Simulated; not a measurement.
Data:

NaCuSe:
```cif
data_Cu2Na2Se2
_chemical_formula_sum 'Na2 Cu2 Se2'
_space_group_name_H-M_alt 'P 1'
_space_group_IT_number 1
_cell_length_a 4.09939
_cell_length_b 4.09939
_cell_length_c 6.89753
_cell_angle_alpha 90.000
_cell_angle_beta 90.000
_cell_angle_gamma 90.000
loop_
_space_group_symop_operation_xyz
  'x, y, z'
loop_
_atom_site_label
_atom_site_type_symbol
_atom_site_fract_x
_atom_site_fract_y
_atom_site_fract_z
_atom_site_occupancy
Na1 Na 0.50000 0.00000 0.16309 1
Na2 Na 0.00000 0.50000 0.83691 1
Cu1 Cu 0.00000 0.00000 0.50000 1
Cu2 Cu 0.50000 0.50000 0.50000 1
Se1 Se 0.50000 0.00000 0.72169 1
Se2 Se 0.00000 0.50000 0.27831 1
```

This is the PBE-relaxed structure.

### Question
All from the unnamed program at the PBE level (PAW), unless another level is named. Estimate the electronic character.

### Answer
no gap, with almost no states at the Fermi level (zero-gap or semimetallic).

### Question
And the HSE06 gap on the PBE cell?

### Answer
1.15 eV (a hybrid on a coarse mesh can open a false gap in a semimetal).

### Question
And the formation energy from the elements (no fitted shifts)?

### Answer
-0.59 eV/atom.

### Question
Next, the gap with spin–orbit coupling?

### Answer
none (metallic).

Space group P4/nmm. The workflow started from a Materials Project entry (that database holds measured and hypothetical structures alike); the Crystallography Open Database files this formula in space group No. 129, but the cells were not matched. Its standing as an ambient phase is unchecked. Symmetry was held in the PBE relaxation; of distortions, only those at the zone centre were tested. No spin polarisation was allowed. The references are the lowest solids computed at this level, not always the standard phases. Spin–orbit coupling is left out wherever it is not named.

Potentials: the later of the program's two PAW sets.
